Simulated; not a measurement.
TlF (rocksalt), relaxed with r2SCAN in a plane-wave code. The symmetry is Fm-3m (No. 225, cubic); a = 5.566 Å in the conventional setting, 21.55 Å³ an atom. Tl has 6 F at 2.78 Å; F has 6 Tl at 2.78 Å.

The axes x, y and z are those of this cell:
```xyz
2
Lattice="0.0000 2.7830 2.7830 2.7830 0.0000 2.7830 2.7830 2.7830 0.0000" Properties=species:S:1:pos:R:3 pbc="T T T"
Tl    0.0000    0.0000    0.0000
F     2.7830    2.7830    2.7830
```

Unstrained: The PBE gap is direct at L: 2.037 eV. The r2SCAN gap is direct at L: 2.377 eV. With HSE06 the gap is 2.982 eV and direct, at L. Meshes: PBE 8×8×8, r2SCAN 8×8×8, HSE06 6×6×6. Strains are changes of length per length. After each strain the atoms were relaxed again with r2SCAN within the symmetry that the strain leaves, so tilts or polar shifts that break it weren't tested; points keep the names that they have in the unstrained zone. No spin polarisation and no zero-point or thermal motion; the cell was built from a prototype and may be hypothetical.

(1) Estimate what uniaxial +0.35 % along x, other directions held does to the gap.

(2) One strain changed the r2SCAN stress by xx +8.85, yy +8.85, zz +8.85 GPa (compression positive) and the gap by -0.600 eV (PBE), -0.601 eV (r2SCAN), -0.718 eV (HSE06). Which kind of strain was it, and roughly how large?

(3) Apply epitaxial -5.36 % in the xy plane, free normal strain +4.70 %. How far does the gap move, against the unstrained cell?

Results:

(1) PBE: the gap goes from 2.037 to 2.050 eV (+0.013 eV). r2SCAN: the gap goes from 2.377 to 2.389 eV (+0.012 eV). HSE06: the gap goes from 2.982 to 2.997 eV (+0.015 eV). The r2SCAN energy rises by 0.1 meV an atom.

(2) Isotropic -4.99 % on every length. The pattern of the stress gives the kind; the size needs the stiffness, so it is an estimate.

(3) PBE: the gap goes from 2.037 to 1.737 eV (-0.300 eV). r2SCAN: the gap goes from 2.377 to 2.070 eV (-0.307 eV). HSE06: the gap goes from 2.982 to 2.624 eV (-0.358 eV). The r2SCAN energy rises by 37.8 meV an atom.

Spin-orbit coupling is left out; in compounds of Pb, Bi, Tl or Hg it can lower a gap by up to about 1 eV, split its edges or invert the bands.

The meshes of the hybrids are coarse, so their gaps aren't converged to the digits shown.

Wall-clock times with 2 atoms in the input: PBE single point (4 runs), 0.44 to 0.67 s each; r2SCAN single point (4 runs), 1 to 1.5 s each; HSE06 single point (4 runs), 14 to 24 s each. They ran on 4 threads of Arm Neoverse V1 (where recorded). Launch command of the longest: `dft run input.yaml --threads 4 --pin off --max-ram 4608MiB --backend cpu --events-out ev --progress --plain --runs-dir out`. The times give a sense of scale, and aren't a controlled comparison. Some hosts were shared, so the times are rough. The program was a development build.
